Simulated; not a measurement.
A starting guess for GeS:

```yaml
crystal:
  lattice:
    - [0.00000, 2.85194, 2.85194]
    - [2.85194, 0.00000, 2.85194]
    - [2.85194, 2.85194, 0.00000]
  atoms:
    - { symbol: S, position: [0.75000, 0.75000, 0.75000] }
    - { symbol: Ge, position: [0.00000, 0.00000, 0.00000] }
```

Task: What pressure does PBEsol in a plane-wave PAW code find here?

Result: 7.8 GPa.

Task: Cell and atoms are relaxed under the start's symmetry. What changes?

Result: The volume grows by 16.1 % and the energy changes by -81 meV/atom; space group F-43m. Structure at the end of this first relaxation, on a coarse k-mesh:
```yaml
crystal:
  lattice:
    - [0.00000, 2.99740, 2.99740]
    - [2.99740, 0.00000, 2.99740]
    - [2.99740, 2.99740, 0.00000]
  atoms:
    - { symbol: S, position: [0.75000, 0.75000, 0.75000] }
    - { symbol: Ge, position: [0.00000, 0.00000, 0.00000] }
```

A made-up cell: these elements were put on the sites of a structure type; neither database checked (COD, Materials Project) lists it. COD files the formula under space group No. 62, so this cell is another polymorph or a model. Its standing as an ambient phase is unchecked. The cell was relaxed with PBEsol under the symmetry of its start; its stability against distortions is not shown here.

Potentials: the later of the program's two PAW sets.
